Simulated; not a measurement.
The relaxed structure here is a generated cell of WSe2: the first start was made by placing the elements on the sites of a structure type, and the end was not matched to a known phase here, so it may be hypothetical. Known forms of WSe2 include space group No. 194.

One stationary structure of WSe₂. Space group P4₂/mnm (No. 136), rutile type. These are PBE (plane waves to 420 eV, PAW, scalar-relativistic) values and carry that method's errors.

Space group P4₂/mnm (No. 136); a = b = 6.207 Å, c = 3.384 Å, α = β = γ = 90.00°

```tsv
atom	site	symmetry	x	y	z
W	2a	m.mm	0.0000	0.0000	0.0000
Se	4g	m.2m	0.2137	0.2137	0.5000
```

- Volume per atom = 21.73 Å³
- Density = 8.70 g/cm³
- Band gap = zero (metallic)
- Density of states at the Fermi level = about 0.72 states/eV/atom (0.05 eV Fermi–Dirac broadening, 8×8×14 k-mesh)
- Shortest distances = Se–W 2.51 Å; W–W 3.38 Å; Se–Se 3.38 Å
- k-mesh = 8×8×14

Band energies at high-symmetry points (eV from the Fermi level; labels of this space group; no spin-orbit coupling), from −5 eV up to 4.0 eV:

```csv
point,energies
Γ,-4.24 -4.24 -3.45 -3.45 -2.11 -1.93 -1.52 -1.35 -0.77 -0.77 -0.22 -0.22 0.10 0.49 1.55 2.02 3.60
X,-4.65 -4.65 -4.37 -4.37 -3.38 -3.38 -1.73 -1.73 -1.57 -1.57 -0.82 -0.82 0.98 0.98 0.99 0.99 3.56 3.56 3.72 3.72
M,-3.75 -3.75 -3.72 -3.72 -3.49 -3.49 -2.30 -2.30 -2.02 -2.02 -0.76 -0.76 -0.20 -0.20 1.98 1.98 2.33 2.33
Z,-4.45 -4.45 -3.21 -3.21 -2.68 -2.68 0.49 0.49 1.13 1.13 1.59 1.59 1.84 1.84
R,-4.74 -4.74 -3.39 -3.39 -3.35 -3.35 -1.60 -1.60 -1.40 -1.40 1.45 1.45 1.55 1.55 2.02 2.02
A,-4.43 -4.43 -4.41 -4.41 -2.38 -2.38 -1.61 -1.61 0.04 0.04 0.17 0.17 1.56 1.56 3.05 3.05 3.55 3.55
```

No spin polarisation in the result.

The run could not lower the symmetry of its start; a shaken copy of this end point relaxes with PBE to Pnnm (No. 58), 0.08 eV/atom lower.
